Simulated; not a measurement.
Here is the system:

SiO2:
```xyz
12
Lattice="5.0306 0.0000 0.0000 0.0000 5.0306 0.0000 0.0000 0.0000 7.0140" Properties=species:S:1:pos:R:3 pbc="T T T"
Si     1.0177     1.0177     0.0000
Si     1.4976     3.5330     5.2605
Si     4.0128     4.0128     3.5070
Si     3.5330     1.4976     1.7535
O      3.0240     3.7213     4.7551
O      3.8246     0.5088     3.0016
O      2.0065     1.3093     1.2481
O      1.2060     4.5218     6.5086
O      0.5088     3.8246     4.0125
O      1.3093     2.0065     5.7660
O      4.5218     1.2060     0.5054
O      3.7213     3.0240     2.2589
```

This is the PBEsol-relaxed structure. Cartesian axes are those of the cell as given.

**Question.** All from the unnamed program at the PBEsol level (PAW), unless another level is named. Predict the electron effective mass.

**Answer.** 0.54 mₑ (isotropic).

**Question.** Predict the hole effective mass.

**Answer.** 1.6 along z (mₑ).

**Question.** Give the HSE06 gap on the PBEsol cell.

**Answer.** 7.40 eV.

Space group P4_32_12. The first step of the workflow began from a Materials Project structure, measured or hypothetical; the Crystallography Open Database files this formula in space group No. 96, but the cells were not matched. It is not the phase usual at ambient conditions (space group No. 92, 152, 154). The cell was relaxed with PBEsol under the symmetry of its start; its stability against distortions is not shown here.

Potentials: the later of the program's two PAW sets.
